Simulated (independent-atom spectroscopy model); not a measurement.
Calculated core-loss signals from Born partial cross sections, each subshell integrated from its own tabulated edge; fine structure, white lines and giant resonances are missing. Listed are K, p, d and f edges from 35 to 3200 eV; where a pair is split by more than 0.35 of the window only the lower edge is given, and overlap of windows is ignored. Conditions: 80 keV beam, collection semi-angle 10 mrad, window 200 eV.

**Question.** Every element of the compound shows at least one peak. Which elements are present, and in what ratio?

```csv
edge (eV),relative intensity
179,100.0
330,8.5
532,5.2
2223,0.076
```

In this model the signal per atom, relative to the largest, is 1.00 for the peak at 179, 0.0259 for the peak at 532.

**Answer.** ZrO₂. Assignments: 179 Zr M4,5, 330 Zr M2,3, 532 O K, 2223 Zr L3. Intensity over signal per atom gives Zr 100.0/1.00 ≈ 100, O 5.2/0.0259 ≈ 200, in the ratio 1 : 2.
